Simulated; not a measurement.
A generated cell, not matched to a known phase here, of K2Ca(PbO3)2: R-3m, hexagonal axes (No. 166), hR11; a = b = 6.449 Å, c = 18.934 Å, α = β = 90.00°, γ = 120.00°; K 6c (0.000, 0.000, 0.191); Ca 3a (0.000, 0.000, 0.000); Pb 6c (0.000, 0.000, 0.405); O 18h (0.156, 0.311, 0.082). Calculation: r2SCAN (plane waves to 500 eV, PAW, scalar-relativistic). Element references, the lowest calculated here: K (C2/m, a slightly distorted bcc cell, not the ambient form), Ca (Fm-3m), Pb (Fm-3m), O (C2/m, ferromagnetic, forced by one molecule a cell; α-O2 is antiferromagnetic); gases are represented by their molecular solids.

### Question
What is the computed formation energy of this R-3m form of K2Ca(PbO3)2 from the elements (r2SCAN)?

### Answer
-1.30 eV/atom.

A lower structure of this composition may exist.

Static energies, no anion corrections, no zero-point energy. Values are rounded to 0.01 eV/atom. Not shown to be the ambient phase of their composition (a lower form may be missing, and a cell relaxed within its start's symmetry can be a saddle point): K2Ca(PbO3)2 (R-3m). Spin-orbit coupling is missing from these energies, which matters for elements this heavy. The compounds carry no spin polarisation.
